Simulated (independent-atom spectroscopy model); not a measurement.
Simulated: angle-resolved photoelectron peak ratio of a uniform film on a substrate, with effective attenuation lengths from TPP-2M inelastic mean free paths (nominal band gaps) corrected for elastic scattering by the single-scattering albedo, Dirac-Hartree-Slater cross sections, magic-angle geometry in the dipole approximation. Angles are from the surface normal. Film Sc (2.83 g/cm³) on Si (2.33 g/cm³), photon energy 1486.7 eV, peaks Sc 2p3/2 (film) and Si 2s (substrate).

Attenuation lengths: 2.42 nm for the film peak in the film, 2.90 nm for the substrate peak in the film and 2.75 nm in the substrate.

Q: The model is R = R∞·[1 − exp(−d/(L_f cos θ))]/exp(−d/(L_s cos θ)), with L_f and L_s the lengths of the film and substrate peaks in the film, and R∞ = 2.888 the ratio of the two bulk signals. How thick is the film?

| emission angle (°) | film/substrate ratio |
| --- | --- |
| 0 | 44.0 |
| 10 | 46.0 |
| 20 | 52.9 |
| 30 | 68.5 |
| 40 | 105 |
| 45 | 142 |
| 50 | 211 |

A: d = 8.0 nm. At normal emission 1 − exp(−d/L_f) = 0.963 and exp(−d/L_s) = 0.0632, which gives R ≈ 44.0.
